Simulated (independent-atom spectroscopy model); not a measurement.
X-ray reflectivity of V / BN / Rh / InP

Calculated: specular X-ray reflectivity by Parratt recursion with Névot-Croce roughness and Henke factors; no beam divergence or background; θ is the grazing angle of incidence, not 2θ. Photon energy 8047.8 eV; layers from the top.

```
layer  density (g/cm³)  thickness (nm)  roughness of its top (nm)
    V             5.24            4.07                       0.42
   BN             2.05            42.9                       0.95
   Rh            10.76            4.66                       0.58
  InP             4.81       substrate                       0.95
```

| θ (°) | log₁₀ R |
| --- | --- |
| 0.07 | -0.02 |
| 0.09 | -0.03 |
| 0.11 | -0.03 |
| 0.13 | -0.04 |
| 0.15 | -0.05 |
| 0.17 | -0.06 |
| 0.19 | -0.08 |
| 0.21 | -0.13 |
| 0.23 | -0.08 |
| 0.25 | -0.17 |
| 0.27 | -0.21 |
| 0.29 | -0.11 |
| 0.31 | -0.26 |
| 0.33 | -0.62 |
| 0.35 | -0.24 |
| 0.37 | -0.31 |
| 0.39 | -0.71 |
| 0.41 | -0.75 |
| 0.43 | -0.44 |
| 0.45 | -0.53 |
| 0.47 | -1.05 |
| 0.49 | -1.07 |
| 0.51 | -0.69 |
| 0.53 | -0.76 |
| 0.55 | -1.25 |
| 0.57 | -1.55 |
| 0.59 | -1.03 |
| 0.61 | -1.01 |
| 0.63 | -1.39 |
| 0.65 | -2.11 |
| 0.67 | -1.50 |
| 0.69 | -1.32 |
| 0.71 | -1.56 |
| 0.73 | -2.37 |
| 0.75 | -2.15 |
| 0.77 | -1.73 |
| 0.79 | -1.81 |
| 0.81 | -2.37 |
| 0.83 | -3.16 |
| 0.85 | -2.31 |
| 0.87 | -2.17 |
| 0.89 | -2.47 |
| 0.91 | -3.54 |
| 0.93 | -3.21 |
| 0.95 | -2.69 |
| 0.97 | -2.71 |
| 0.99 | -3.16 |
| 1.01 | -5.25 |
| 1.03 | -3.43 |
| 1.05 | -3.02 |
| 1.07 | -3.07 |
| 1.09 | -3.58 |
| 1.11 | -4.66 |
| 1.13 | -3.36 |
| 1.15 | -3.09 |
| 1.17 | -3.25 |
| 1.19 | -4.05 |
| 1.21 | -3.81 |
| 1.23 | -3.21 |
| 1.25 | -3.15 |

The reflectivity stays below one half from 0.37° on. Away from its ends the grid shows 13 minima deeper than 0.02 in log₁₀ R, and log₁₀ R is -3.1 at 1.25°.
